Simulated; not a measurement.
ZnSiN₂ in space group Pna2_1 (No. 33; Zn on 4a, Si on 4a, N on 4a, N on 4a), PBE (plane waves, PAW), all energies at zero smearing, with the estimated change up to a 700 eV cutoff added, with one set of potentials and settings (totals compare only within such a set). Cell of 16 atoms (4 Zn, 4 Si, 8 N): -18903.610 eV.

```csv
element,reference phase,E (eV/atom)
Zn,"C2/m, 3 atoms in the cell",-3319.0322
Si,"Fd-3m, 2 atoms in the cell",-635.8114
N,"Pa-3, 8 atoms in the cell",-384.0342
```

Formation energy per atom, worked out: (-18903.610 − 4×(-3319.0322) − 4×(-635.8114) − 8×(-384.0342))/16 = -0.748 eV/atom (-72 kJ per mol of atoms), at 0 K, without zero-point energy or fitted corrections.

The cell was relaxed with PBE under the symmetry of its start. The references are the lowest solids computed at this level, not always the standard phases (solids in place of the gases).

Potentials: the earlier of the program's two PAW sets.
